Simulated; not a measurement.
NiO:
```xyz
4
Lattice="1.4775 0.8530 4.8119 -1.4775 0.8530 4.8119 0.0000 -1.7060 4.8119" Properties=species:S:1:pos:R:3 pbc="T T T"
O      0.0000     0.0000     3.6090
Ni     0.0000     0.0000     0.0000
O      0.0000     0.0000    10.8269
Ni     0.0000     0.0000     7.2179
```
The run is spin-polarised; directions of the spins, atom by atom: 0 ↑ 0 ↓.

Relaxed with HSE06.

Question: Give the Bader charges and basin volumes of the independent atoms, HSE06 in a plane-wave PAW code.

Answer: 

```tsv
atom	Bader charge (e)	Bader volume (Å³)
O1	-1.30	10.0
Ni2	+1.30	8.2
```

Space group Fm-3m (rock salt). Symmetry was held in the HSE06 relaxation, as lowered by the spin order. Spin order of the final state: antiferromagnetic, chosen from 3 collinear starts compared on coarse meshes with r²SCAN (ties went to the first, and starts can fall back to one state), not a proven ground state. Textbook magnetic order: antiferromagnetic. Other orbital occupations within this spin state were not tried.

Potentials: the later of the program's two PAW sets.
